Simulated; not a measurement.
ZnO:
```
CELL_PARAMETERS angstrom
      0.00000     2.13376     2.13376
      2.13376     0.00000     2.13376
      2.13376     2.13376     0.00000
ATOMIC_POSITIONS crystal
  Zn 0.00000 0.00000 0.00000
  O  0.50000 0.50000 0.50000
```

Relaxed with r²SCAN. Special points in fractions of this cell's reciprocal vectors: Γ (0.000, 0.000, 0.000); X (0.500, 0.000, 0.500); U (0.625, 0.250, 0.625); K (0.375, 0.375, 0.750); L (0.500, 0.500, 0.500); W (0.500, 0.250, 0.750).

Task: List the band energies nearest the valence-band maximum at these points for plane-wave PAW r²SCAN.

Result: In eV from the valence-band maximum; about four levels below and three above (degenerate sets whole), none deeper than 8.9 eV; … stands for higher levels left out; points with the same levels are listed once.

```csv
k,below,above
Γ,-4.75 -4.75 -1.44 -1.44 -1.44,…
X,-4.43 -4.43 -4.12 -2.89 -2.89,…
U,-4.49 -3.76 -3.14 -1.49,…
L,-4.54 -4.54 -3.67 0.00 0.00,…
W,-4.23 -3.50 -3.50 -2.10,…
```

Space group Fm-3m (rock salt). This is a known high-pressure phase of the composition, computed here at zero pressure and temperature. The cell was relaxed with r²SCAN under the symmetry of its start; its stability against distortions is not shown here. The volume moved by -21 % from the start of the relaxation.

Potentials: the later of the program's two PAW sets.
